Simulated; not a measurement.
GaN in space group P6_3mc (No. 186; Ga on 2a, Ga on 2b, N on 2a, N on 2b) at seven volumes, plane-wave PAW HSE06, shape and atoms relaxed at each. One row is withheld.

```tsv
V (Å³/atom)	P (GPa)	gap on the k-mesh (eV)
10.348	22.87	3.80
10.689	14.01	3.56
11.030	6.45	3.33
11.371	-0.01	3.10
11.712	-5.52	2.88
12.053	?	?
12.394	-14.24	2.45
```

**Question.** Fit the shown pressures and predict the withheld one.

**Answer.** P = (3/2)B₀(x^(7/2) − x^(5/2))[1 + (3/4)(B′ − 4)(x − 1)] with x = (V₀/V)^(2/3). Least squares on the six rows gives V₀ = 11.371 Å³/atom, B₀ = 199 GPa, B′ = 4.26. At V = 12.053, x = 0.9619 and P = -10.24 GPa. The run itself gave -10.22 GPa.

**Question.** Do the same for the gap.

**Answer.** A parabola in y = ln(V/V₀) gives E_g = 3.10 + (-7.5)y + (-1)y² eV; at y = 0.0582 that is 2.66 eV. The run gave 2.66 eV.

The cell is a constructed one: a structure type filled with these elements. Its sites differ from those of the usual phase in this space group: another stacking or structure type. The cell was relaxed with HSE06 under the symmetry of its start; whether a distortion lowers the energy is not shown. Scalar-relativistic: spin–orbit coupling is off unless named, which matters more the heavier the elements.

Potentials: the later of the program's two PAW sets.
